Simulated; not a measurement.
Input file for the program:

Input:
```yaml
crystal:
  lattice:
    - [0.0, 3.2142650566, 3.2142650566]
    - [3.2142650566, 0.0, 3.2142650566]
    - [3.2142650566, 3.2142650566, 0.0]
  atoms:
    - { symbol: Ba, position: [0.0, 0.0, 0.0] }
    - { symbol: S, position: [0.5, 0.5, 0.5] }
kpoints:
  mp_grid: { grid: [8, 8, 8] }
basis: { xc_grid: 2 }
hamiltonian:
  xc: pbe
  pseudopotentials: { kind: paw }
scf:
  occupations: { method: gaussian, width: 0.01 }
relax:
  f_tol: 0.01
  max_steps: 60
  cell: { stress_tol: 0.008 }
output: { eigenvalues: true }
```

Output (shortened):

```
Pseudopotential: Ba, paw, valence charge 10
Pseudopotential: S, paw, valence charge 6
Functional definition: PBE
Crystal: 2 atoms, lattice volume = 66.416 Å³
Basis set: ecut = 420 eV, 1291 PW (Γ), exchange–correlation on 64×64×64 points (8 copies of the dense FFT grid, shifted against one another)
Bands: 12, of which v1, the nominal top of the filled ones, is band 8 counted from 1 (7 counted from 0)
Symmetry: 48 space group operations
Space group: Fm-3m (ITA 225), of the structure as read, at distance tolerance 4.0e-5 Å
k-points: 29 of 512
SCF iter   1: F=—  HF=-6855.864412 eV  |F-HF|=—  |Δ(HF+E_count)|=         —  Δρ=7.31e-4  dr2=8.43e-4  ethr=1.77e-3  ⟨swp⟩=10.3  Hψ=3031  notcnv=0
preconditioner: auto → none
SCF iter   2: F=—  HF=-6855.864144 eV  |F-HF|=—  |Δ(HF+E_count)|=   2.68e-4  Δρ=2.28e-4  dr2=2.43e-5  ethr=5.27e-6  ⟨swp⟩=3.2  Hψ=959  notcnv=0
SCF iter   3: F=—  HF=-6855.864146 eV  |F-HF|=—  |Δ(HF+E_count)|=   1.92e-6  Δρ=9.80e-5  dr2=5.41e-6  ethr=1.52e-7  ⟨swp⟩=2.5  Hψ=541  notcnv=0
SCF iter   4: F=—  HF=-6855.864152 eV  |F-HF|=—  |Δ(HF+E_count)|=   6.01e-6  Δρ=3.50e-5  dr2=6.60e-7  ethr=3.38e-8  ⟨swp⟩=2.1  Hψ=454  notcnv=0
iter 5 did not close the SCF: its close was put off for the readings that it lacked (scf_convergence_deferred on its scf_iter line)
SCF iter   5: F=-6855.864152 eV  HF=-6855.864152 eV  |F-HF|=2.32e-9  |Δ(HF+E_count)|=   4.36e-7  Δρ=8.95e-6  dr2=5.39e-8  ethr=4.13e-9  ⟨swp⟩=2.8  Hψ=580  notcnv=0
SCF iter   6: F=-6855.864152 eV  HF=-6855.864152 eV  |F-HF|=2.30e-9  |Δ(HF+E_count)|=   2.34e-8  Δρ=1.41e-6  dr2=3.20e-9  ethr=3.37e-10  ⟨swp⟩=2.9  Hψ=1309  notcnv=0
SCF 1 converged in 6 iterations: F = -6855.864152 eV  dr2 = 3.20e-9
relax step   1: F+E_penalty+E_count = -6855.86415248 eV  Δ(F+E_penalty+E_count) = +0.000e0 eV  max|allowed force component| = 0.0 eV/Å  Δτ_max = 0.0000 Å  P = -0.002 GPa  Ω = 66.416 Å³  (6 SCF iters, dr2 threshold 1.00e-7 eV, accepted)
Crystal: 2 atoms, lattice volume = 66.416 Å³
iter 1 solved again at ethr=1.79e-6 eV; its pass at ethr=3.10e-3 eV (dr2=2.86e-4 eV) is discarded
SCF iter   1: F=—  HF=-6855.864160 eV  |F-HF|=—  |Δ(HF+E_count)|=         —  Δρ=1.37e-6  dr2=1.03e-9  ethr=1.79e-6  ⟨swp⟩=2.4  Hψ=3801  notcnv=0
preconditioner: auto → none
SCF iter   2: F=—  HF=-6855.864152 eV  |F-HF|=—  |Δ(HF+E_count)|=   7.94e-6  Δρ=1.18e-6  dr2=2.14e-9  ethr=6.41e-12  ⟨swp⟩=4.2  Hψ=964  notcnv=0
SCF iter   3: F=—  HF=-6855.864152 eV  |F-HF|=—  |Δ(HF+E_count)|=  6.50e-10  Δρ=5.08e-7  dr2=1.92e-10  ethr=6.41e-12  ⟨swp⟩=2.8  Hψ=557  notcnv=0
SCF iter   4: F=—  HF=-6855.864152 eV  |F-HF|=—  |Δ(HF+E_count)|=  9.09e-13  Δρ=3.15e-7  dr2=1.26e-10  ethr=1.20e-12  ⟨swp⟩=2.0  Hψ=551  notcnv=0
SCF iter   5: F=—  HF=-6855.864152 eV  |F-HF|=—  |Δ(HF+E_count)|=  2.64e-11  Δρ=6.23e-8  dr2=5.80e-12  ethr=7.85e-13 (applied; sched 1.00e-12)  ⟨swp⟩=2.0  Hψ=546  notcnv=0
SCF iter   6: F=-6855.864152 eV  HF=-6855.864152 eV  |F-HF|=1.82e-12  |Δ(HF+E_count)|=  9.09e-13  Δρ=1.80e-8  dr2=4.39e-13  ethr=1.00e-12  ⟨swp⟩=3.7  Hψ=1484  notcnv=0
SCF 2 converged in 6 iterations: F = -6855.864152 eV  dr2 = 4.39e-13
relax step   2: F+E_penalty+E_count = -6855.86415248 eV  Δ(F+E_penalty+E_count) = -1.660e-9 eV  max|allowed force component| = 0.0 eV/Å  Δτ_max = 0.0000 Å  P = -0.002 GPa  Ω = 66.416 Å³  stress off target by 2.33e-3 GPa  SCF on the basis re-selected at this …
basis re-selected at this cell: Δ(F+E_penalty+E_count) = -1.660e-9 eV, ΔP = +0.000 GPa vs the last step
the relaxation is at rest under the 48 symmetry operations that the run kept from its start: a minimum is not shown …
SCF converged after 6 iterations
Free energy (F): -6855.864152 eV
Harris-Foulkes:  -6855.864152 eV  (|F-HF|=1.82e-12)
Internal energy: -6855.864152 eV  (E = F + TS)
E sigma→0 (E₀):  -6855.864152 eV
Fermi energy:    6.728230 eV
--- Per-component energies (eV) ---
  E_band       = -54.150630
  E_kinetic    = 275.980498
  E_local      = -409.299042  (includes V_loc(G=0)·N_el)
  E_nonlocal   = 85.120322
  E_hartree    = 129.708110
  E_xc         = -266.482208
  E_vxc        = -224.686485  (∫ρ·V_xc dr)
  E_paw        = -5826.080910  (= ΣΔE_a)
  E_vpaw       = -40.682144  (= ΣTr[D̂ρ^β])
  E_aug_tail   =  0.000000  (compensation charges beyond the density's cutoff)
  E_ewald      = -844.810921
  E_smearing   =  0.000000  (= −TS)
  E_closure    = 0.000000  (closes the sum)
  Σ components = -6855.864152   (vs F -6855.864152, Δ=0.00e0)
  [band-id]    e_kinetic+e_local+e_nonlocal+2·e_hartree+e_vxc+e_vpaw+e_augmentation_tail = -54.150633   (vs E_band -54.150630, Δ=-3.03e-6)
--- Forces (eV/Å), atoms counted from 1 ---
  atom   1  Ba     0.00000000     0.00000000     0.00000000
  atom   2  S      0.00000000     0.00000000     0.00000000
  max |Σ_I F_I| component: 0.0 eV/Å
--- Stress (GPa, compression-positive) ---
       -0.002330       0.000000       0.000000
        0.000000      -0.002330       0.000000
        0.000000       0.000000      -0.002330
  P = ⅓ Tr σ = -0.0023 GPa (-0.023 kbar)
--- Band table (eV; the first three rows and the last of 29) ---
  k-point 0: bands = ["-20.3935", "-5.4560", "-5.4560", "-5.4560", "-4.6522", "5.6115", "5.6115", "5.6115", "9.2039", "9.5707", "9.5707", "9.5707"]
  k-point 1: bands = ["-20.3876", "-5.7348", "-5.4614", "-5.4614", "-4.3612", "5.2310", "5.4265", "5.4265", "9.5280", "9.7863", "9.7863", "9.8025"]
  k-point 2: bands = ["-20.3732", "-6.1404", "-5.4743", "-5.4743", "-3.9244", "4.5370", "5.0530", "5.0530", "9.7195", "10.3933", "10.3933", "10.9638"]
  k-point 28: bands = ["-20.3403", "-5.9541", "-5.7748", "-5.7748", "-4.0591", "4.5810", "5.1757", "5.1757", "9.8904", "9.8904", "11.8794", "12.4464"]
--- Relaxed structure (1 steps of the walk, 1 accepted, 1 SCFs on fresh bases) ---
  F+E_penalty+E_count = -6855.86415248 eV   max|allowed force component| = 0.0 eV/Å   (the final SCF, on the basis selected at the relaxed cell)
  cell:  # Å, volume = 66.4164 Å³
    - [0.0, 3.2142650566, 3.2142650566]
    - [3.2142650566, 0.0, 3.2142650566]
    - [3.2142650566, 3.2142650566, 0.0]
  atoms:
    - { symbol: Ba, position: [0.0, 0.0, 0.0] }
    - { symbol: S, position: [0.5, 0.5, 0.5] }
```

Cost: very roughly 6 core-seconds on shared cores.

The PBE relaxation kept the symmetry of its start. Spin–orbit coupling is left out wherever it is not named.

Potentials: the later of the program's two PAW sets.

The program is a plane-wave DFT code.
